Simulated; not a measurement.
One crystal and one scan (scan of one atom of the cell) at two levels, r2SCAN (plane waves to 500 eV, PAW, scalar-relativistic) and PBE (plane waves to 420 eV, PAW, scalar-relativistic), each from its own relaxed cell and on its own mesh. The cell shown is that of r2SCAN.

Relaxed MgSe (rock salt):

```
CELL_PARAMETERS angstrom
      0.00000     2.73611     2.73611
      2.73611     0.00000     2.73611
      2.73611     2.73611     0.00000
ATOMIC_POSITIONS crystal
  Se 0.00000 0.00000 0.00000
  Mg 0.50000 0.50000 0.50000
```

In this cell atom 1 (Se, nearest neighbour Mg at 2.736 Å; its periodic images, 3.9 Å or more away, move with it) is moved by s along Cartesian x, unit vector (1.000, 0.000, 0.000); all other atoms and the cell stay fixed.

Energies are smeared free energies. MgSe was relaxed with its symmetry unable to fall. Percentages come from the unrounded values.

Results of r2SCAN:

- Lattice constant a (Å): 5.472
- Force constant k = d²E/ds² at s = 0 (finite differences) (eV/Å²): 2.28
- Zone-centre optical wavenumber from k (transverse: no LO-TO term) (cm⁻¹): 182
- Shape of the curve: a single well with its minimum at or next to zero displacement

**Question.** What does PBE give for the same quantities?

**Answer.** 
| quantity | PBE | r2SCAN − PBE |
|---|---|---|
| Lattice constant a (Å) | 5.508 | -0.036 (-0.7 %) |
| Force constant k = d²E/ds² at s = 0 (finite differences) (eV/Å²) | 2.03 | +0.25 (+12 %) |
| Zone-centre optical wavenumber from k (transverse: no LO-TO term) (cm⁻¹) | 172 | +10 (+6 %) |

r2SCAN gives the higher value for: force constant k = d²E/ds² at s = 0; zone-centre optical wavenumber from k. r2SCAN gives the lower value for: lattice constant a. Both give the same shape of the curve: a single well with its minimum at or next to zero displacement.

(For displaced atoms, the force is minus the slope of the energy, and its curvature is a force constant, which sets phonon frequencies.)
